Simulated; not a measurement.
Au2Ir:
```
Au2Ir
1.0
    4.62070     0.00000     0.00000
   -2.31035     4.00165     0.00000
    0.00000     0.00000    26.00000
Au Ir
2 1
Direct
  0.33333   0.66667   0.50000
  0.66667   0.33333   0.50000
  0.00000   0.00000   0.50000
```
Free-standing layer in the xy plane with vacuum along z and no interaction between images.

Relaxed with PBE.

Q: Tabulate the total density of states from PBE in a plane-wave PAW code.

A: States/eV per cell of 3 atoms, means over 0.25 eV bins, energy of the bin centre from the Fermi level.

```
E (eV)  total
------  -----
-7.90    0.28
-7.65    0.52
-7.40    0.54
-7.15    0.58
-6.90    0.64
-6.65    2.57
-6.40    3.26
-6.15    4.84
-5.90    2.90
-5.65    2.49
-5.40    2.57
-5.15    1.45
-4.90    0.84
-4.65    1.60
-4.40    7.93
-4.15   12.23
-3.90    4.95
-3.65    2.54
-3.40    3.14
-3.15    5.74
-2.90    8.20
-2.65    8.25
-2.40    8.61
-2.15    2.88
-1.90    4.75
-1.65    3.60
-1.40    0.78
-1.15    1.08
-0.90    2.84
-0.65    5.21
-0.40    2.19
-0.15   14.81
0.10     3.36
0.35     1.69
0.60     1.47
0.85     0.80
1.10     0.74
1.35     0.79
1.60     0.92
1.85     0.99
2.10     1.09
2.35     1.18
2.60     1.11
2.85     1.28
3.10     0.82
3.35     1.11
3.60     0.94
3.85     1.22
4.10     1.08
4.35     1.08
4.60     1.09
4.85     1.14
```

Space group P6/mmm. The layer was typed in or built on a layer type; whether it exists free-standing was not checked. It is flat by the symmetry kept. Symmetry was held in the PBE relaxation; whether a distortion lowers the energy is not shown. No spin polarisation was allowed. Scalar-relativistic: spin–orbit coupling is off unless named, which matters more the heavier the elements.

Potentials: the later of the program's two PAW sets.
